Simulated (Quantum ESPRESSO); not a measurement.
```yaml
crystal:
  lattice:
    - [6.11047, 0.00000, 0.00000]
    - [-3.05523, 5.29182, 0.00000]
    - [0.00000, 0.00000, 4.76286]
  atoms:
    - { symbol: Rb, position: [0.33333, 0.66667, 0.69644] }
    - { symbol: Rb, position: [0.66667, 0.33333, 0.30356] }
    - { symbol: Zr, position: [0.00000, 0.00000, 0.00000] }
    - { symbol: F, position: [0.83877, 0.16123, 0.77620] }
    - { symbol: F, position: [0.16123, 0.83877, 0.22380] }
    - { symbol: F, position: [0.83877, 0.67753, 0.77620] }
    - { symbol: F, position: [0.16123, 0.32247, 0.22380] }
    - { symbol: F, position: [0.32247, 0.16123, 0.77620] }
    - { symbol: F, position: [0.67753, 0.83877, 0.22380] }
```
The cell was made here from a computed Materials Project entry: F4 and its equivalents moved by 0.04 Å along (-0.36, 0.21, 0.91), space group kept. The parent is Rb2ZrF6 in P-3m1; whether this form has been observed was not checked. Stability against distortions was not tested. The run has no spin polarisation.

A lattice sum over point charges, one formal value an element (Rb +1, Zr +4, F -1), with no Sternheimer factor, costs far less than a self-consistent run. Taken along the main axis of each site's self-consistent tensor, it gives:

```csv
site,"V along that axis, point charges (a.u.)"
"Rb (atoms 1, 2)",-0.009
Zr (atom 3),0.013
"F (atoms 4, 5, 6, 7, 8, 9)",0.125
```

Question: How do the values of the PAW reconstruction of the field gradient on a scalar-relativistic PBE ground state (a modified build of Quantum ESPRESSO, JTH datasets) compare?

Answer: 
```tsv
site	Vzz, PAW (a.u.)	PAW over point charges
Rb	-0.195	21
Zr	0.757	59
F	0.194	1.6
```
  Cores are frozen. Against all-electron runs on small test molecules, this scheme's |Vzz| missed by −6 to +4 % (−29 % in KF) on F. Rb, Zr had no test against all-electron runs.
